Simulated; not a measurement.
# How the vibrations of Li$_{2}$Pd change with volume

These are results of DFT LDA, scalar-relativistic, plane waves, PAW, not measurements. Settings: 420 eV plane-wave cutoff, Γ-centred 12×12×16 mesh, Fermi-Dirac smearing of 0.15 eV. No spin polarisation. Phonons by linear response, acoustic sum rule imposed.

The cell, relaxed at this level:
```
Li Pd
1.0
     4.12147    0.00000    0.00000
    -2.06074    3.56930    0.00000
     0.00000    0.00000    2.62914
Li Pd
2 1
Direct
  0.33333 0.66667 0.50000
  0.66667 0.33333 0.50000
  0.00000 0.00000 0.00000
```

In a metal, frequencies depend on the k mesh and the smearing, soft modes most.

Cells at 0.98 and 1.02 times the equilibrium volume were relaxed in shape and atoms as far as symmetry leaves them free; γ = −d ln ν / d ln V, modes matched by rank.

**Question.** Give the optical frequencies at Γ (cm⁻¹) at the three volumes and the mode Grüneisen parameters.

**Answer.**
```csv
0.98 V,V,1.02 V,γ,degeneracy
93i,95i,98i,–,1
214,206,199,1.80,1
267,255,244,2.27,2
505,494,483,1.14,2
```

i marks imaginary modes: the cell is unstable against these displacements at all three volumes, and γ isn't given for them.

**Question.** What pressures hold the two strained cells, and what bulk modulus follows?

**Answer.** 1.26 GPa at 0.98 V and -1.14 GPa at 1.02 V, so B = −dP/d ln V ≈ 60 GPa.

Wall-clock times, where recorded: LDA cell relaxation (3 atoms), 20 s; LDA fixed-volume relaxation (2 runs, 3 atoms), 22 to 27 s each; LDA phonon run (3 runs), 91 s to 2 min each. They ran on one thread of Arm Neoverse V1 or Arm Neoverse V2. Each time covers all that its run computed. The hosts were shared with other jobs. The program was a development build.
